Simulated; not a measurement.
Sb:
```yaml
crystal:
  lattice:
    - [2.17086, 1.25335, 3.86918]
    - [-2.17086, 1.25335, 3.86918]
    - [0.00000, -2.50669, 3.86918]
  atoms:
    - { symbol: Sb, position: [0.23134, 0.23134, 0.23134] }
    - { symbol: Sb, position: [0.76866, 0.76866, 0.76866] }
```

Relaxed with r²SCAN. Special points in fractions of this cell's reciprocal vectors: Γ (0.000, 0.000, 0.000); T (0.500, 0.500, 0.500); H2 (0.763, 0.237, 0.500); H0 (0.500, -0.237, 0.237); L (0.500, 0.000, 0.000); S0 (0.368, -0.368, 0.000); S2 (0.632, 0.000, 0.368); F (0.500, 0.000, 0.500).

Problem. List the band energies nearest the Fermi level at these points for plane-wave PAW r²SCAN with spin–orbit coupling.

Solution. In eV from the Fermi level; about four levels below and three above (degenerate sets whole), none deeper than 8.9 eV; points with the same levels are listed once.

```tsv
k	below	above
Γ	-1.98 -1.98 -1.78 -1.78	1.63 1.63 2.42 2.42
T	-1.34 -1.34 -0.57 -0.57	0.05 0.05 0.38 0.38
H2	-4.95 -4.95 -1.12 -1.12	0.74 0.74 4.60 4.60
L	-0.48 -0.48 -0.21 -0.21	0.27 0.27 0.65 0.65
S0	-3.45 -3.45 -3.04 -3.04	2.57 2.57 3.14 3.14
F	-4.11 -4.11 -3.69 -3.69	1.62 1.62 4.66 4.66
```

Space group R-3m (A7 (α-As type)). The r²SCAN relaxation kept the symmetry of its start; of distortions, only those at the zone centre were tested. The Fermi level of a semimetal is unsure by some 0.05 eV on such meshes.

Potentials: the later of the program's two PAW sets.
